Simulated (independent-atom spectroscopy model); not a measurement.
## Data sheet for CmPt₂ from an independent-atom model

Density 19.093 g/cm³ (from a cell in the Crystallography Open Database); formula mass 637 g/mol; mass fractions Cm 38.8 %, Pt 61.2 %.

**Electron mean free paths.** Computed with TPP-2M (inelastic) and free-atom Dirac partial waves (elastic, transport); the effective attenuation length for overlayers is L = λ(1 − 0.738 ω) with albedo ω = λ/(λ + λ_tr). The TPP-2M gap parameter is set to 0, which shortens the paths if the solid is an insulator. Both formulas are extrapolated above 2 keV.

TPP-2M valence count per formula unit: 30; free-electron plasmon energy 27.3 eV.

```
energy (eV)  inelastic λ (nm)  elastic (nm)  transport (nm)  albedo  attenuation length (nm)
        100             0.417         0.191           0.700   0.374                    0.302
        113             0.421         0.206           0.788   0.348                    0.313
        700              1.02         0.522            2.03   0.336                    0.771
       1000              1.32         0.613            2.55   0.340                    0.987
       1200              1.51         0.666            2.99   0.335                     1.13
       5000              4.58          1.34            14.7   0.238                     3.77
       5240              4.75          1.37            15.6   0.233                     3.94
       8000              6.73          1.72            27.8   0.195                     5.76
```

**Electron-excited X-ray lines.** Simulated for a thin foil from relativistic binary-encounter-Bethe cross sections with tabulated yields, Coster-Kronig feeding and branching; no absorption or detector response. Only a fixed set of main lines is modelled (Kα, Kβ; from Sc Lℓ, Lη, Lα, Lβ1-4,6,15, Lγ1-3; from Gd Mα and Mβ, which are rough), and Siegbahn partners within 80 eV are merged at their weighted mean. Lines under 0.5 % are left out.

Conditions: 80 keV beam, spectrum up to 10 keV.

| energy (keV) | assignment | relative intensity |
| --- | --- | --- |
| 2.050 | Pt Mα1,2 | 100.0 |
| 2.127 | Pt Mβ | 46.5 |
| 3.538 | Cm Mα1,2 | 61.6 |
| 3.740 | Cm Mβ | 36.5 |
| 8.266 | Pt Lℓ | 2.6 |
| 9.362 | Pt Lα2 | 5.3 |
| 9.443 | Pt Lα1 | 46.4 |

**X-ray fluorescence.** Simulated primary fluorescence of a thick homogeneous sample (Sherman equation, xraylib cascade cross sections); no secondary enhancement or detector response. Only a fixed set of main lines is modelled (Kα, Kβ; from Sc Lℓ, Lη, Lα, Lβ1-4,6,15, Lγ1-3; from Gd Mα and Mβ, which are rough), and Siegbahn partners within 80 eV are merged at their weighted mean. Lines under 1 keV or 0.3 % are left out.

Conditions: 15 keV photons, incidence 60°, take-off 40° from the surface.

| energy (keV) | assignment | relative intensity | depth (μm) |
| --- | --- | --- | --- |
| 2.050 | Pt Mα1,2 | 2.8 | 0.22 |
| 2.127 | Pt Mβ | 1.4 | 0.23 |
| 3.538 | Cm Mα1,2 | 1.6 | 0.27 |
| 3.740 | Cm Mβ | 1.2 | 0.31 |
| 8.266 | Pt Lℓ | 4.4 | 1.0 |
| 9.362 | Pt Lα2 | 11.2 | 1.3 |
| 9.443 | Pt Lα1 | 100.0 | 1.3 |
| 9.975 | Pt Lη | 1.9 | 1.4 |
| 10.840 | Pt Lβ6 | 1.7 | 1.6 |
| 10.854 | Pt Lβ4 | 6.5 | 1.6 |
| 11.071 | Pt Lβ1 | 80.0 | 1.6 |
| 11.235 | Pt Lβ3 | 8.0 | 1.7 |
| 11.248 | Pt Lβ2,15 | 26.7 | 1.7 |
| 12.942 | Pt Lγ1 | 14.5 | 1.5 |
| 13.273 | Pt Lγ2 | 1.6 | 1.6 |
| 13.361 | Pt Lγ3 | 1.8 | 1.4 |

The depth is the 1/e sampling depth of each line in this geometry.
